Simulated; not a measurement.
A starting guess for Si$_{2}$Ru:

```yaml
crystal:
  lattice:
    - [-1.55410, 1.55410, 3.80372]
    - [1.55410, -1.55410, 3.80372]
    - [1.55410, 1.55410, -3.80372]
  atoms:
    - { symbol: Ru, position: [0.00000, 0.00000, 0.00000] }
    - { symbol: Si, position: [0.33530, 0.33530, 0.00000] }
    - { symbol: Si, position: [0.66470, 0.66470, 0.00000] }
```

### Question
What pressure and largest force component does plane-wave PAW r²SCAN find here?

### Answer
13.4 GPa and 0.16 eV/Å.

### Question
Cell and atoms are relaxed under the start's symmetry. What changes?

### Answer
The volume grows by 6.2 % and the energy changes by -46 meV/atom; space group I4/mmm. Structure at the end of this first relaxation, on an 11×11×11 k-mesh:
```yaml
crystal:
  lattice:
    - [-1.61544, 1.61544, 3.73981]
    - [1.61544, -1.61544, 3.73981]
    - [1.61544, 1.61544, -3.73981]
  atoms:
    - { symbol: Ru, position: [0.00000, 0.00000, 0.00000] }
    - { symbol: Si, position: [0.33606, 0.33606, 0.00000] }
    - { symbol: Si, position: [0.66394, 0.66394, 0.00000] }
```

The cell is a constructed one: a structure type filled with these elements; neither database checked (COD, Materials Project) lists it. Its standing as an ambient phase is unchecked. The cell was relaxed with r²SCAN under the symmetry of its start; whether a distortion lowers the energy is not shown. No spin polarisation was allowed.

Potentials: the later of the program's two PAW sets.
